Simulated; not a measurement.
Input:

Input:
```yaml
crystal:
  lattice:
    - [6.5442733425, 0.0, 0.0]
    - [0.0, 6.5442733425, 0.0]
    - [0.0, 0.0, 6.5442733425]
  atoms:
    - { symbol: Sn, position: [0.873873079, 0.126126921, 0.626126921] }
    - { symbol: Sn, position: [0.626126921, 0.873873079, 0.126126921] }
    - { symbol: Sn, position: [0.373873079, 0.373873079, 0.373873079] }
    - { symbol: Sn, position: [0.126126921, 0.626126921, 0.873873079] }
    - { symbol: Te, position: [0.1267808993, 0.8732191007, 0.3732191007] }
    - { symbol: Te, position: [0.3732191007, 0.1267808993, 0.8732191007] }
    - { symbol: Te, position: [0.6267808993, 0.6267808993, 0.6267808993] }
    - { symbol: Te, position: [0.8732191007, 0.3732191007, 0.1267808993] }
    - { symbol: Pt, position: [0.4966479363, 0.5033520637, 0.0033520637] }
    - { symbol: Pt, position: [0.0033520637, 0.4966479363, 0.5033520637] }
    - { symbol: Pt, position: [0.9966479363, 0.9966479363, 0.9966479363] }
    - { symbol: Pt, position: [0.5033520637, 0.0033520637, 0.4966479363] }
kpoints:
  mp_grid: { grid: [5, 5, 5] }
hamiltonian:
  xc: r2scan
  pseudopotentials: { kind: paw }
scf:
  occupations: { method: gaussian, width: 0.01 }
relax:
  f_tol: 0.01
  max_steps: 60
  cell: { stress_tol: 0.008 }
output: { eigenvalues: true }
```

Output (shortened):

```
Pseudopotential: Sn, paw, valence charge 14
Pseudopotential: Te, paw, valence charge 16
Pseudopotential: Pt, paw, valence charge 18
Functional definition: r2SCAN
Crystal: 12 atoms, lattice volume = 280.275 Å³
Basis set: ecut = 500 eV, 7123 PW (Γ), exchange–correlation on 192×192×192 points (64 copies of the dense FFT grid, shifted against one another)
Bands: 116, of which v1, the nominal top of the filled ones, is band 96 counted from 1 (95 counted from 0)
Symmetry: 12 space group operations
Space group: P213 (ITA 198), of the structure as read, at distance tolerance 6.5e-5 Å
k-points: 11 of 125 (time reversal used)
SCF iter   1: F=—  HF=-102287.563520 eV  |F-HF|=—  |Δ(HF+E_count)|=         —  Δρ=7.09e-3  dr2=1.93e-1  dr2_τ=1.10e-1  ethr=1.77e-3  ⟨swp⟩=6.0  Hψ=4785  notcnv=0  defer=50
preconditioner: auto → Resta (q_TF=auto, 2.562 Å⁻¹)
SCF iter   2: F=—  HF=-102287.648411 eV  |F-HF|=—  |Δ(HF+E_count)|=   8.49e-2  Δρ=3.81e-3  dr2=2.92e-2  dr2_τ=1.06e-2  ethr=1.01e-4  ⟨swp⟩=3.0  Hψ=1984  notcnv=0  defer=166
SCF iter   3: F=—  HF=-102287.651110 eV  |F-HF|=—  |Δ(HF+E_count)|=   2.70e-3  Δρ=1.96e-3  dr2=9.37e-3  dr2_τ=3.87e-4  ethr=1.52e-5  ⟨swp⟩=2.0  Hψ=1469  notcnv=0  defer=166
SCF iter   4: F=—  HF=-102287.652323 eV  |F-HF|=—  |Δ(HF+E_count)|=   1.21e-3  Δρ=8.91e-4  dr2=1.70e-3  dr2_τ=4.77e-5  ethr=4.88e-6  ⟨swp⟩=2.1  Hψ=1595  notcnv=0  defer=166
SCF iter   5: F=—  HF=-102287.652505 eV  |F-HF|=—  |Δ(HF+E_count)|=   1.82e-4  Δρ=1.65e-4  dr2=6.97e-5  dr2_τ=2.05e-6  ethr=8.83e-7  ⟨swp⟩=2.0  Hψ=1824  notcnv=0  defer=166
SCF iter   6: F=—  HF=-102287.652862 eV  |F-HF|=—  |Δ(HF+E_count)|=   3.57e-4  Δρ=3.66e-5  dr2=3.28e-6  dr2_τ=9.33e-8  ethr=3.63e-8  ⟨swp⟩=2.0  Hψ=1550  notcnv=0  defer=166
SCF iter   7: F=-102287.652864 eV  HF=-102287.652864 eV  |F-HF|=4.88e-8  |Δ(HF+E_count)|=   2.35e-6  Δρ=4.96e-6  dr2=7.50e-8  dr2_τ=4.24e-9  ethr=5.21e-11  ⟨swp⟩=11.4  Hψ=8103  notcnv=0
SCF 1 converged in 7 iterations: F = -102287.652864 eV  dr2 = 7.50e-8
relax step   1: F+E_penalty+E_count = -102287.65286394 eV  Δ(F+E_penalty+E_count) = +0.000e0 eV  max|allowed force component| = 9.988e-3 eV/Å  Δτ_max = 0.0000 Å  P = +0.007 GPa  Ω = 280.275 Å³  (7 SCF iters, dr2 threshold 1.00e-7 eV, accepted)
Crystal: 12 atoms, lattice volume = 280.275 Å³
iter 1 solved again at ethr=4.77e-8 eV; its pass at ethr=3.10e-3 eV (dr2=9.15e-5 eV) is discarded
SCF iter   1: F=—  HF=-102287.652525 eV  |F-HF|=—  |Δ(HF+E_count)|=         —  Δρ=4.99e-6  dr2=7.60e-8  dr2_τ=4.25e-9  ethr=4.77e-8  ⟨swp⟩=5.1  Hψ=9048  notcnv=0
preconditioner: auto → Resta (q_TF=auto, 2.562 Å⁻¹)
SCF iter   2: F=—  HF=-102287.652864 eV  |F-HF|=—  |Δ(HF+E_count)|=   3.39e-4  Δρ=3.22e-6  dr2=3.12e-8  dr2_τ=5.59e-10  ethr=3.96e-11  ⟨swp⟩=3.0  Hψ=2584  notcnv=0
SCF iter   3: F=—  HF=-102287.652864 eV  |F-HF|=—  |Δ(HF+E_count)|=   3.24e-8  Δρ=1.08e-6  dr2=3.98e-9  dr2_τ=3.69e-10  ethr=1.63e-11  ⟨swp⟩=2.0  Hψ=1936  notcnv=0
SCF iter   4: F=—  HF=-102287.652864 eV  |F-HF|=—  |Δ(HF+E_count)|=   2.47e-9  Δρ=5.40e-7  dr2=1.23e-9  dr2_τ=2.43e-10  ethr=2.07e-12  ⟨swp⟩=2.0  Hψ=1936  notcnv=0
SCF iter   5: F=—  HF=-102287.652864 eV  |F-HF|=—  |Δ(HF+E_count)|=  1.75e-10  Δρ=1.04e-7  dr2=1.99e-11  dr2_τ=2.44e-12  ethr=1.00e-12  ⟨swp⟩=2.0  Hψ=1431  notcnv=0
SCF iter   6: F=-102287.652864 eV  HF=-102287.652864 eV  |F-HF|=2.91e-11  |Δ(HF+E_count)|=  5.82e-11  Δρ=2.61e-8  dr2=1.50e-12  dr2_τ=1.62e-13  ethr=1.00e-12  ⟨swp⟩=6.0  Hψ=5323  notcnv=0
SCF 2 converged in 6 iterations: F = -102287.652864 eV  dr2 = 1.50e-12
relax step   2: F+E_penalty+E_count = -102287.65286396 eV  Δ(F+E_penalty+E_count) = -2.007e-8 eV  max|allowed force component| = 9.987e-3 eV/Å  Δτ_max = 0.0000 Å  P = +0.007 GPa  Ω = 280.275 Å³  stress off target by 7.06e-3 GPa  SCF on the basis re-selected …
basis re-selected at this cell: Δ(F+E_penalty+E_count) = -2.007e-8 eV, ΔP =  0.000 GPa vs the last step
the relaxation is at rest under the 12 symmetry operations that the run kept from its start: a minimum is not shown …
SCF converged after 6 iterations
Free energy (F): -102287.652864 eV
Harris-Foulkes:  -102287.652864 eV  (|F-HF|=2.91e-11)
Internal energy: -102287.652864 eV  (E = F + TS)
E sigma→0 (E₀):  -102287.652864 eV
Fermi energy:    13.512780 eV
--- Per-component energies (eV) ---
  E_band       = -2298.379920
  E_kinetic    = 4025.207786
  E_local      = -15889.309347  (includes V_loc(G=0)·N_el)
  E_nonlocal   = -567.408324
  E_hartree    = 8221.140759
  E_xc         = -2963.298377
  E_vxc        = -2220.982171  (∫ρ·V_xc dr)
  E_paw        = -73312.532975  (= ΣΔE_a)
  E_vpaw       = -4228.750534  (= ΣTr[D̂ρ^β])
  E_aug_tail   = 0.000431  (compensation charges beyond the density's cutoff)
  E_vtau       = 140.580737  (kinetic-family band-sum trace: ∫τ·v_τ [+ j·A + Jᵃ·Aᵃ] dr)
  E_ewald      = -21804.607539
  E_core_change = 3.154723  (= ΣΔE_core)
  E_smearing   =  0.000000  (= −TS)
  E_closure    = 0.000000  (closes the sum)
  Σ components = -102287.652864   (vs F -102287.652864, Δ=0.00e0)
  [band-id]    e_kinetic+e_local+e_nonlocal+2·e_hartree+e_vxc+e_vpaw+e_augmentation_tail+e_vtau = -2298.379905   (vs E_band -2298.379920, Δ=1.49e-5)
--- Forces (eV/Å), atoms counted from 1 ---
  atom   1  Sn    -0.00319277     0.00319277     0.00319277
  atom   2  Sn     0.00319277    -0.00319277     0.00319277
  atom   3  Sn    -0.00319277    -0.00319277    -0.00319277
  atom   4  Sn     0.00319277     0.00319277    -0.00319277
  atom   5  Te     0.00998712    -0.00998712    -0.00998712
  atom   6  Te    -0.00998712     0.00998712    -0.00998712
  atom   7  Te     0.00998712     0.00998712     0.00998712
  atom   8  Te    -0.00998712    -0.00998712     0.00998712
  atom   9  Pt     0.00296302    -0.00296302    -0.00296302
  atom  10  Pt    -0.00296302     0.00296302    -0.00296302
  atom  11  Pt     0.00296302     0.00296302     0.00296302
  atom  12  Pt    -0.00296302    -0.00296302     0.00296302
  max |Σ_I F_I| component: 1.86e-16 eV/Å
--- Stress (GPa, compression-positive) ---
        0.007063       0.000000       0.000000
        0.000000       0.007063       0.000000
        0.000000       0.000000       0.007063
  P = ⅓ Tr σ = 0.0071 GPa (0.071 kbar)
--- Band table (eV; the first three rows and the last of 11) ---
  k-point 0: bands = ["-87.2245", "-87.2244", "-87.2244", "-87.2244", "-40.8797", "-40.8797", "-40.8797", "-40.8793", "-40.8793", "-40.8793", "-40.8793", "-40.8793", "-40.7581", "-40.7579", "-40.7579", "-40.7579", "-24.5660", "-24.5660", "-24.5660", …
  k-point 1: bands = ["-87.2245", "-87.2244", "-87.2244", "-87.2244", "-40.8797", "-40.8797", "-40.8797", "-40.8794", "-40.8793", "-40.8793", "-40.8793", "-40.8793", "-40.7581", "-40.7580", "-40.7579", "-40.7579", "-24.5661", "-24.5660", "-24.5659", …
  k-point 2: bands = ["-87.2244", "-87.2244", "-87.2244", "-87.2244", "-40.8797", "-40.8796", "-40.8796", "-40.8794", "-40.8794", "-40.8794", "-40.8793", "-40.8793", "-40.7580", "-40.7580", "-40.7579", "-40.7579", "-24.5662", "-24.5661", "-24.5658", …
  k-point 10: bands = ["-87.2244", "-87.2244", "-87.2244", "-87.2244", "-40.8797", "-40.8796", "-40.8796", "-40.8796", "-40.8793", "-40.8793", "-40.8793", "-40.8793", "-40.7580", "-40.7580", "-40.7580", "-40.7580", "-24.5661", "-24.5661", "-24.5654", …
--- Relaxed structure (1 steps of the walk, 1 accepted, 1 SCFs on fresh bases) ---
  F+E_penalty+E_count = -102287.65286396 eV   max|allowed force component| = 9.987e-3 eV/Å   (the final SCF, on the basis selected at the relaxed cell)
  cell:  # Å, volume = 280.2750 Å³
    - [6.5442733425, 0.0, 0.0]
    - [0.0, 6.5442733425, 0.0]
    - [0.0, 0.0, 6.5442733425]
  atoms:
    - { symbol: Sn, position: [0.8738730790000001, 0.12612692100000003, 0.626126921] }
    - { symbol: Sn, position: [0.626126921, 0.8738730790000001, 0.12612692100000003] }
    - { symbol: Sn, position: [0.37387307900000005, 0.37387307900000005, 0.37387307900000005] }
    - { symbol: Sn, position: [0.12612692100000003, 0.626126921, 0.8738730790000001] }
    - { symbol: Te, position: [0.12678089930000003, 0.8732191007000001, 0.37321910070000003] }
    - { symbol: Te, position: [0.37321910070000003, 0.12678089930000003, 0.8732191007000001] }
    - { symbol: Te, position: [0.6267808993, 0.6267808993, 0.6267808993] }
    - { symbol: Te, position: [0.8732191007000001, 0.37321910070000003, 0.12678089930000003] }
    - { symbol: Pt, position: [0.4966479363000001, 0.5033520637000001, 0.0033520637] }
    - { symbol: Pt, position: [0.0033520637, 0.4966479363000001, 0.5033520637000001] }
    - { symbol: Pt, position: [0.9966479363000001, 0.9966479363000001, 0.9966479363000001] }
    - { symbol: Pt, position: [0.5033520637000001, 0.0033520637, 0.4966479363000001] }
```

Cost: very roughly 110 core-seconds on shared cores.

Space group P2_13. The workflow started from a Materials Project entry (that database holds measured and hypothetical structures alike); the Crystallography Open Database copy checked does not list it. Whether it is the stable phase at ambient conditions was not checked. The cell was relaxed with r²SCAN under the symmetry of its start; whether a distortion lowers the energy is not shown. The run is not spin-polarised. Spin–orbit coupling is left out wherever it is not named.

Potentials: the later of the program's two PAW sets.

The program is a plane-wave DFT code.
